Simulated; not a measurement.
The relaxation started from an entry of Materials Project.

A relaxed structure of Sc2Al3Ru. All values below come from r2SCAN (plane waves to 500 eV, PAW, scalar-relativistic).

```cif
data_Al6Ru2Sc4
_chemical_formula_sum 'Sc4 Al6 Ru2'
_space_group_name_H-M_alt 'P 1'
_space_group_IT_number 1
_cell_length_a 5.27617
_cell_length_b 5.27617
_cell_length_c 8.53687
_cell_angle_alpha 90.000
_cell_angle_beta 90.000
_cell_angle_gamma 120.000
loop_
_space_group_symop_operation_xyz
  'x, y, z'
loop_
_atom_site_label
_atom_site_type_symbol
_atom_site_fract_x
_atom_site_fract_y
_atom_site_fract_z
_atom_site_occupancy
Sc1 Sc 0.33333 0.66667 0.05494 1
Sc2 Sc 0.66667 0.33333 0.94506 1
Sc3 Sc 0.66667 0.33333 0.55494 1
Sc4 Sc 0.33333 0.66667 0.44506 1
Al1 Al 0.83529 0.67058 0.25000 1
Al2 Al 0.16471 0.32942 0.75000 1
Al3 Al 0.16471 0.83529 0.75000 1
Al4 Al 0.83529 0.16471 0.25000 1
Al5 Al 0.32942 0.16471 0.25000 1
Al6 Al 0.67058 0.83529 0.75000 1
Ru1 Ru 0.00000 0.00000 0.50000 1
Ru2 Ru 0.00000 0.00000 0.00000 1
```

### Question
Find the space group and the Wyckoff positions (tolerance 0.01 Å).

### Answer
Space group P6₃/mmc (No. 194); a = 5.2762 Å, b = 5.2762 Å, c = 8.5369 Å, α = 90.00°, β = 90.00°, γ = 120.00°

```
atom  site  symmetry       x       y       z
----  ----  --------  ------  ------  ------
Sc      4f       3m.  0.3333  0.6667  0.0549
Al      6h       mm2  0.3294  0.1647  0.2500
Ru      2a      -3m.  0.0000  0.0000  0.0000
```

### Question
Give the shortest distances between elements (the closest pairs, up to four, under 3.6 Å).

### Answer
Al–Al 2.61 Å; Al–Ru 2.61 Å; Al–Sc 3.03 Å; Ru–Sc 3.08 Å.

- Volume per atom: 17.15 Å³
- Band gap: zero (metallic)
- Density of states at the Fermi level: about 0.62 states/eV/atom (0.05 eV Fermi–Dirac broadening, 8×8×5 k-mesh)

The calculation was run without spin polarisation, so it does not test for magnetism.

The run could not lose the symmetry of its start; a randomly shaken copy of 12 atoms returns to this structure.
